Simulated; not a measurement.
CoPtO2 (delafossite type, space group R-3m)

```
CELL_PARAMETERS angstrom
      1.40432     0.81078     5.90614
     -1.40432     0.81078     5.90614
      0.00000    -1.62156     5.90614
ATOMIC_POSITIONS crystal
  Pt 0.00000 0.00000 0.00000
  Co 0.50000 0.50000 0.50000
  O  0.11223 0.11223 0.11223
  O  0.88777 0.88777 0.88777
```

The slice is a (0001) plane (indices of the conventional cell) through the point (0.112, 0.112, 0.112) (fractional), spanned by u = [1 0 -1] and v = [-1 2 -1] in vectors of this cell: u (2.81 Å) and v (4.86 Å, at 90° to u). It covers one period; positions are fractions (u, v).

Computed with PBEsol (plane waves to 420 eV, PAW, scalar-relativistic). k mesh 17×17×17. These are valence fields of a PAW run, semicore shells included where kept as valence: close to a nucleus they are smooth pseudo fields. CoPtO2 is run without spin polarisation and with no Hubbard U. CoPtO2 was placed on the delafossite prototype; in this space group it isn't among the measured cells at hand, so whether it has been observed is unchecked. CoPtO2 was relaxed with its symmetry unable to fall. Spin-orbit coupling is left out, though Pt is heavy. The PAW data are the program's earlier set.

Question: Predict the map of the valence electron density on the slice.

Answer: 
| v \ u | 0.00 | 0.11 | 0.21 | 0.32 | 0.42 | 0.53 | 0.63 | 0.74 | 0.84 | 0.95 |
|---|---|---|---|---|---|---|---|---|---|---|
| 0.88 | 0.3 | 0.1 | -0.2 | -0.7 | -1.0 | -1.1 | -0.9 | -0.5 | 0.0 | 0.2 |
| 0.75 | -0.4 | -0.5 | -0.7 | -0.8 | -0.9 | -0.9 | -0.9 | -0.8 | -0.6 | -0.5 |
| 0.62 | -0.4 | -0.4 | -0.4 | -0.1 | 0.2 | 0.2 | 0.1 | -0.2 | -0.4 | -0.4 |
| 0.50 | -0.7 | -0.6 | -0.1 | 0.4 | 0.9 | 0.9 | 0.7 | 0.1 | -0.4 | -0.7 |
| 0.38 | -1.1 | -1.0 | -0.6 | -0.1 | 0.2 | 0.3 | 0.1 | -0.3 | -0.8 | -1.1 |
| 0.25 | -0.9 | -0.9 | -0.8 | -0.6 | -0.5 | -0.4 | -0.5 | -0.7 | -0.8 | -0.9 |
| 0.12 | 0.2 | 0.1 | -0.2 | -0.4 | -0.4 | -0.4 | -0.4 | -0.3 | 0.0 | 0.2 |
| 0.00 | 0.9 | 0.8 | 0.3 | -0.3 | -0.6 | -0.7 | -0.5 | 0.0 | 0.6 | 0.9 |

Values: log₁₀ of the valence density in e/Å³. The scale is logarithmic, as a density can span decades between atoms and voids.
